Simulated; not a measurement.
## Sn3Bi: distorted cells

Level of theory: DFT PBE, scalar-relativistic, plane waves, PAW.

Settings: cutoff 420 eV, Γ-centred mesh 10×10×10 on the computed 4-atom cell, Gaussian smearing of 0.10 eV; no spin polarisation.

Reference cell:

```xyz
4
Lattice="0.0000 3.8490 3.8490 3.8490 0.0000 3.8490 3.8490 3.8490 0.0000" Properties=species:S:1:pos:R:3 pbc="T T T"
Sn    0.0000    0.0000    0.0000
Sn    1.9245    1.9245    1.9245
Sn    5.7735    5.7735    5.7735
Bi    3.8490    3.8490    3.8490
```

Each variant moves atoms of this cell by the vectors given, if any (Å), and then applies a symmetric strain (tensor components, Cartesian axes). The reference cell isn't relaxed at this level. Energies are per atom at zero smearing, counted from the lowest variant. Pressure is positive in compression.

1. strain (xx yy zz yz xz xy, %) -0.58 -0.58 -0.58 0.00 0.00 0.00
2. strain (xx yy zz yz xz xy, %) 3.51 3.51 3.51 0.00 0.00 0.00
3. strain (xx yy zz yz xz xy, %) 1.39 1.39 1.39 0.00 0.00 0.00
4. strain (xx yy zz yz xz xy, %) 2.64 2.64 2.64 0.00 0.00 0.00
5. strain (xx yy zz yz xz xy, %) -0.38 -0.38 -0.38 0.00 0.00 0.00

```tsv
result	ΔE (meV/atom)	P (GPa)
A	14.1	-2.66
B	0.3	-1.24
C	29.5	-3.50
D	0.0	1.30
E	1.5	1.62
```

(1) Which variant gave which result?

Spin–orbit coupling is left out, which can shift energies with elements as heavy as these.

## Answers

(1) A is 4, B is 3, C is 2, D is 5, E is 1. The pressure falls as the cell grows: from the smallest volume to the largest the variants are 1, 5, 3, 4, 2.

Timing: 5 timed runs behind this (PBE single point; inputs of 4 atoms) took 11 to 17 s of wall time each (median 14 s), on one thread (processor not recorded). The program was a development build.
